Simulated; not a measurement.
YB₂:
```
CELL_PARAMETERS angstrom
      3.29667     0.00000     0.00000
     -1.64834     2.85500     0.00000
      0.00000     0.00000     3.85564
ATOMIC_POSITIONS crystal
  Y  0.00000 0.00000 0.00000
  B  0.33333 0.66667 0.50000
  B  0.66667 0.33333 0.50000
```

Relaxed with PBE. Special points in fractions of this cell's reciprocal vectors: Γ (0.000, 0.000, 0.000); M (0.500, 0.000, 0.000); K (0.333, 0.333, 0.000); A (0.000, 0.000, 0.500); L (0.500, 0.000, 0.500); H (0.333, 0.333, 0.500).

### Question
List the band energies nearest the Fermi level at these points for PBE (plane waves, PAW).

### Answer
In eV from the Fermi level; about four levels below and three above (degenerate sets whole), none deeper than 8.9 eV; points with the same levels are listed once.

```
k                          below                above
-  -----------------------------  -------------------
Γ        -1.24 -0.69 -0.69 -0.63       5.25 5.37 5.37
M        -6.91 -2.20 -1.53 -0.54       2.93 4.52 6.20
K  -6.12 -6.12 -4.81 -0.82 -0.82       3.20 3.20 5.43
A                          -5.02  0.34 0.34 2.71 2.71
L        -5.43 -2.59 -2.12 -0.47       4.72 5.33 7.19
H  -6.89 -6.89 -3.28 -0.83 -0.83       5.97 7.35 7.35
```

Space group P6/mmm. The workflow started from an entry of the Crystallography Open Database (COD). Its standing as an ambient phase is unchecked. The cell was relaxed with PBE under the symmetry of its start; whether a distortion lowers the energy is not shown. No spin polarisation was allowed. Spin–orbit coupling is left out wherever it is not named.

Potentials: the later of the program's two PAW sets.
